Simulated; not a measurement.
CdS:
```yaml
crystal:
  lattice:
    - [4.12437, 0.00000, 0.00000]
    - [-2.06219, 3.57181, 0.00000]
    - [0.00000, 0.00000, 6.70978]
  atoms:
    - { symbol: Cd, position: [0.66667, 0.33333, 0.50021] }
    - { symbol: Cd, position: [0.33333, 0.66667, 0.00021] }
    - { symbol: S, position: [0.66667, 0.33333, 0.87679] }
    - { symbol: S, position: [0.33333, 0.66667, 0.37679] }
```

This is the PBEsol-relaxed structure. Tensor components refer to the Cartesian frame of this cell.

All from PBEsol in a plane-wave PAW code, unless another level is named. Estimate the electron effective mass with spin–orbit coupling.

0.11, 0.12, 0.12 mₑ (principal values).

Next, the hole effective mass, band 1 of 2 at the edge?

1.6 along x, 1.6 along z (mₑ).

What about the band gap?

1.09 eV (direct).

Next, the valence-band maximum?

at Γ.

Space group P6_3mc (wurtzite). The PBEsol relaxation kept the symmetry of its start. Spin–orbit coupling is left out wherever it is not named.

Potentials: the earlier of the program's two PAW sets. The files were generated under PBE; for other functionals the program regenerates the frozen cores, and for LDA and PBEsol the local potential too.
